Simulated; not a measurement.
**Zone-centre phonons of SiGe at 15 GPa: input and output**

Theory: DFT PBE, scalar-relativistic, plane waves, PAW.

Launched with:
```bash
dft run input.yaml --threads 1 --pin off --max-ram 3072MiB --backend cpu --events-out ev --progress --plain --runs-dir out
```

Input (bare energies are in eV):
```yaml
crystal:
  lattice:
    - [3.7517127602, 0.0, 0.0]
    - [-1.8758563801, 3.249078558, 0.0]
    - [0.0, 0.0, 6.2152019455]
  atoms:
    - { symbol: Si, position: [0.6666666667, 0.3333333333, 0.873989218] }
    - { symbol: Si, position: [0.3333333333, 0.6666666667, 0.373989218] }
    - { symbol: Ge, position: [0.6666666667, 0.3333333333, 0.501009782] }
    - { symbol: Ge, position: [0.3333333333, 0.6666666667, 0.001009782] }
basis:
  ecutwfc: 420
kpoints:
  mp_grid: { grid: [12, 12, 6] }
hamiltonian:
  xc: pbe
scf:
  occupations: { method: gaussian, width: 0.01 }
output:
  eigenvalues: true
phonons:
  method: dfpt
  eigenvectors: true
```

Results section of the output:
```
--- Phonons (Γ-DFPT): 4 representative perturbations + reference, on 242 of 864 k-points (Σ response iterations 12) ---
  k mesh reduced under 2 symmetry operations, with k and −k counted as one. Each operation leaves every solved perturbation unchanged. A smaller set is not used because it would not reduce the number of displacements ...
  ASR residual: 2.598e-5 → 0.000e0 eV/Å²; symmetrization residual: 4.414e-6 eV/Å²
  ASR residual per site (eV/Å²): 6.27e-6 6.27e-6 2.60e-5 2.60e-5
  Γ frequencies (cm⁻¹): 0.00 0.00 0.00 43.40 43.40 255.43 443.75 452.32 452.32 455.40 455.40 457.83
  non-analytic LO–TO correction: not included (Born effective charges unavailable; polar crystals: no LO–TO splitting at Γ)
```

Time: 56 s on 1 thread of AMD EPYC 9R45 96-Core Processor (Zen 5) (shared host), peak memory 1.7 GiB.

Other phases may be more stable at this pressure. The bands were filled as in an insulator; under compression the gap may have closed between mesh points.